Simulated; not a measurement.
GdO (zinc blende, F-43m) at seven volumes, the unnamed program at the r²SCAN level (PAW), scaled uniformly. One row is withheld.

```csv
V (Å³/atom),P (GPa)
17.514,12.41
18.092,?
18.669,3.53
19.246,0.01
19.824,-3.02
20.401,-5.62
20.979,-7.86
```

Task: Fit the shown pressures and predict the withheld one.

Result: P = (3/2)B₀(x^(7/2) − x^(5/2))[1 + (3/4)(B′ − 4)(x − 1)] with x = (V₀/V)^(2/3). Least squares on the six rows gives V₀ = 19.248 Å³/atom, B₀ = 109 GPa, B′ = 4.04. At V = 18.092, x = 1.0422 and P = 7.65 GPa. The run itself gave 7.63 GPa.

The workflow started from an entry of the Crystallography Open Database (COD). Whether it is the stable phase at ambient conditions was not checked. Symmetry was held in the r²SCAN relaxation; whether a distortion lowers the energy is not shown. Magnetic state: ferromagnetic, the only order run, not a proven ground state. The cell computed holds one magnetic atom, so no antiferromagnetic order was within reach. The 4f shell is in the valence, and the state reached may lie above the lowest one. Other orbital occupations within this spin state were not tried. No Hubbard U is applied. Spin–orbit coupling is left out wherever it is not named.

Potentials: the later of the program's two PAW sets.
